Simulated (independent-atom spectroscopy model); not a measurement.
## Ho₃Er₉Mn₂Bi₄: ion backscattering

Material: Ho₃Er₉Mn₂Bi₄, density 9.768 g/cm³ (from a DFT-relaxed cell). Simulated ion backscattering from a thin film (Rutherford cross sections with L'Ecuyer screening, mean atomic weights, no energy loss or resonances); ideal resolution, and atoms about as light as the ion give no peak.

Conditions: 1 MeV ⁴He ions, scattering angle 165°.

| energy (keV) | assignment | relative intensity | kinematic factor | cross section (b/sr) |
| --- | --- | --- | --- | --- |
| 751 | Mn | 3.0 | 0.7505 | 3.29 |
| 909 | Ho | 32.4 | 0.9090 | 23.4 |
| 910 | Er | 100.0 | 0.9102 | 24.1 |
| 927 | Bi | 65.7 | 0.9275 | 35.6 |

**Question.** How do the shares of the listed intensity compare with the atomic fractions?

**Answer.** Er: 49.7 % of the intensity, 50.0 % of the atoms; Bi: 32.7 % of the intensity, 22.2 % of the atoms; Ho: 16.1 % of the intensity, 16.7 % of the atoms; Mn: 1.5 % of the intensity, 11.1 % of the atoms. The Rutherford cross section grows roughly as Z².
